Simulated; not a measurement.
## Structures of Be2Rh: which is lowest?

Plane-wave DFT with scalar-relativistic PAW potentials, cutoff 420 eV, Γ-centred meshes chosen by cell and gap, Gaussian smearing with energies taken to zero width. Every cell was relaxed (cell and atoms) in a run of its own, within the symmetry of its start. Functional: PBE.

Relaxed structures (starts from databases or built by putting these elements on another compound's sites):
A. P-62m, 9 atoms in the computed cell, a = 5.448 Å, c = 3.762 Å; sites (symmetry × multiplicity) Be m2m × 3 + m2m × 3, Rh -6.. × 2 + -62m × 1; start: built
B. Fm-3m, 3 atoms in the computed cell, a = 5.248 Å; sites (symmetry × multiplicity) Be -43m × 8, Rh m-3m × 4; start: built
C. R-3m, 3 atoms in the computed cell, a = 2.893 Å, c = 13.310 Å; sites (symmetry × multiplicity) Be 3m × 6, Rh -3m × 3; start: built
D. I4/mmm, 3 atoms in the computed cell, a = 2.839 Å, c = 7.430 Å; sites (symmetry × multiplicity) Be 4mm × 4, Rh 4/mmm × 2; start: built

Q: Rank them by energy. Could pressure change the order?

A:
| structure | group | E − E(lowest) (meV/atom) | V (Å³/atom) | gap on mesh (eV) |
| --- | --- | --- | --- | --- |
| D | I4/mmm | 0.0 | 9.98 | 0.00 |
| A | P-62m | 293 | 10.74 | 0.00 |
| C | R-3m | 386 | 10.72 | 0.00 |
| B | Fm-3m | 493 | 12.05 | 0.00 |

D is lowest, 293 meV/atom under A. The lowest is also the densest of these, so pressure wouldn't bring one of the others in at first order. Other structures may lie lower than all of these, and vibrations aren't counted.

Cost: 4 timed runs behind this (PBE cell relaxation; inputs of 3 to 9 atoms) took 22 s to 2 min of wall time each, on one thread of Intel Xeon 6975P-C (Granite Rapids) or Intel Xeon Platinum 8488C (Sapphire Rapids), where recorded. Launch command of the longest: `dft run input.yaml --threads 1 --pin off --max-ram 2560MiB --backend cpu --events-out ev --progress --plain --runs-dir out`. Some hosts were shared, and the program was a development build.
